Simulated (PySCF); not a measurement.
A molecule has these computed properties:

mean static polarisability (PBE0/def2-TZVPD, PySCF; gas phase, geometry B3LYP-D3(BJ)/def2-SVP): 31.4 bohr³
orbital gap (PBE0/def2-TZVPD, PySCF; gas phase, geometry B3LYP-D3(BJ)/def2-SVP): 8.41 eV
highest occupied level (PBE/def2-TZVPD, PySCF; gas phase, geometry B3LYP-D3(BJ)/def2-SVP): -16.55 eV
mean static polarisability (PBE/def2-TZVPD, PySCF; gas phase, geometry B3LYP-D3(BJ)/def2-SVP): 32.7 bohr³
orbital gap (PBE/def2-TZVPD, PySCF; gas phase, geometry B3LYP-D3(BJ)/def2-SVP): 6.00 eV
highest occupied level (PBE0/def2-TZVPD, PySCF; gas phase, geometry B3LYP-D3(BJ)/def2-SVP): -18.18 eV

**Question.** To which candidate do these values belong?
A. F3Te+ (SMILES F[Te+](F)F)
B. F2Si (SMILES F[Si]F)
C. H2OTe (SMILES O[TeH])
D. CdTe (SMILES [Cd]=[Te])

**Answer.** A, F3Te+ (SMILES F[Te+](F)F). The others differ: CdTe (SMILES [Cd]=[Te]) has orbital gap 0.24 eV (PBE/def2-TZVPD, PySCF; gas phase, geometry PBE0-D3(BJ)/def2-TZVP) and orbital gap 1.78 eV (PBE0/def2-TZVPD, PySCF; gas phase, geometry PBE0-D3(BJ)/def2-TZVP); F2Si (SMILES F[Si]F) has highest occupied level -7.21 eV (PBE/def2-TZVPD, PySCF; gas phase, geometry TPSSh-D3(BJ)/def2-TZVP) and orbital gap 4.12 eV (PBE/def2-TZVPD, PySCF; gas phase, geometry TPSSh-D3(BJ)/def2-TZVP); H2OTe (SMILES O[TeH]) has highest occupied level -6.45 eV (PBE0/def2-TZVPD, PySCF; gas phase, geometry PBE0-D3(BJ)/def2-TZVP) and orbital gap 4.56 eV (PBE0/def2-TZVPD, PySCF; gas phase, geometry PBE0-D3(BJ)/def2-TZVP).
